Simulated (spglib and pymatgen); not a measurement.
```cif
data_Fe3NPd
_chemical_formula_sum 'Fe3 Pd1 N1'
_space_group_name_H-M_alt 'Pm-3m'
_space_group_IT_number 221
_space_group_name_Hall '-P 4 2 3'
_cell_length_a 3.85023
_cell_length_b 3.85023
_cell_length_c 3.85023
_cell_angle_alpha 90.000
_cell_angle_beta 90.000
_cell_angle_gamma 90.000
loop_
_atom_site_label
_atom_site_type_symbol
_atom_site_symmetry_multiplicity
_atom_site_Wyckoff_symbol
_atom_site_fract_x
_atom_site_fract_y
_atom_site_fract_z
_atom_site_occupancy
Fe1 Fe 3 c 0.00000 0.50000 0.50000 1
Pd1 Pd 1 a 0.00000 0.00000 0.00000 1
N1 N 1 b 0.50000 0.50000 0.50000 1
```

**Question.** List the strongest reflections for Co Kα radiation (λ = 1.79026 Å).

**Answer.** Simulated powder pattern, Co Kα, λ = 1.79026 Å (kinematic, ideal powder, no thermal factors, no anomalous dispersion; the 30 strongest lines at most, above 1 %, up to 2θ = 90°):

| 2θ (°) | d (Å) | I/Imax (%) | hkl |
|---|---|---|---|
| 26.89 | 3.850 | 5.8 | (100) |
| 38.39 | 2.723 | 15 | (110) |
| 47.49 | 2.223 | 100 | (111) |
| 55.42 | 1.925 | 56 | (200) |
| 62.65 | 1.722 | 2.7 | (210) |
| 69.43 | 1.572 | 4.9 | (211) |
| 82.23 | 1.361 | 34 | (220) |
| 88.45 | 1.283 | 1.6 | (221)+(300) |

The structure is the DFT-relaxed one (GGA, GGA+U or r2SCAN) of Materials Project entry mp-16334. Worked out with spglib and pymatgen to 0.01 Å.
